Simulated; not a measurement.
The calculation used DFT PBE, scalar-relativistic, plane waves, PAW. Settings: cutoff 420 eV, Γ-centred meshes spaced at most about 0.3 Å⁻¹, and about 0.25 Å⁻¹ or finer for metals (2π included), Gaussian smearing. No spin polarisation.

These are static total energies at zero pressure.

Compare these two cells of CaInH, each relaxed at this level.

1.

```yaml
crystal:
  lattice:
    - [3.58772, 0.00000, 0.00000]
    - [0.00000, 3.98223, 0.00000]
    - [0.00000, 0.00000, 5.56240]
  atoms:
    - { symbol: Ca, position: [0.00000, 0.00000, 0.00000] }
    - { symbol: In, position: [0.50000, 0.00000, 0.50000] }
    - { symbol: H, position: [0.50000, 0.50000, 0.50000] }
```

2.

```yaml
crystal:
  lattice:
    - [4.72089, 0.00000, 0.00000]
    - [0.00000, 4.72089, 0.00000]
    - [0.00000, 0.00000, 4.10744]
  atoms:
    - { symbol: Ca, position: [0.50000, 0.50000, 0.50000] }
    - { symbol: In, position: [0.00000, 0.00000, 0.50000] }
    - { symbol: H, position: [0.50000, 0.50000, 0.00000] }
```

Question: Which is lower in energy, and by how much?

Answer: Cell 2 is lower, by 87 meV/atom. Cell 1 has space group Pmmm (No. 47), 26.5 Å³/atom and no gap on its mesh; cell 2 has space group P4/mmm (No. 123), 30.5 Å³/atom and no gap. Counting H atoms around Ca and In (those within 1.25 times the shortest such distance or 1.15 times the sum of covalent radii; the shortest distance is added where it is long for a bond), cell 1 has Ca 8 from 3.9 Å, In 2 and cell 2 has Ca 2, In 8 from 3.9 Å. The lower one is the more open, so pressure narrows the difference. Even the lower one lies +0.18 eV/atom against the reference forms of the elements (uncorrected), so neither is stable at this level. Both come from invented guesses.

With hydrogen, zero-point motion can shift such differences by 10 meV/atom or more. Cells relaxed within their symmetry can be saddle points.
